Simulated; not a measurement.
Q: InBi in space group P4/nmm (No. 129; In on 2a, Bi on 2c) is relaxed with plane-wave PAW r²SCAN. What lattice parameters of the conventional cell result?

A: a = 4.861 Å, c = 5.353 Å.

Q: Give the free coordinates with the occupied sites.

A: In one choice of origin and axes:

| atom | site | symmetry | x | y | z |
|---|---|---|---|---|---|
| In | 2a | -4m2 | 0.0000 | 0.0000 | 0.0000 |
| Bi | 2c | 4mm | 0.5000 | 0.0000 | 0.3543 |

The first step of the workflow began from a Materials Project structure, measured or hypothetical; the Crystallography Open Database files this formula in space group No. 129, but the cells were not matched. Its standing as an ambient phase is unchecked. Symmetry was held in the r²SCAN relaxation; whether a distortion lowers the energy is not shown. Axis ratios of metals converge slowly with the k-mesh, so a and c are less sure than the volume. Scalar-relativistic: spin–orbit coupling is off unless named, which matters more the heavier the elements.

Potentials: the later of the program's two PAW sets.
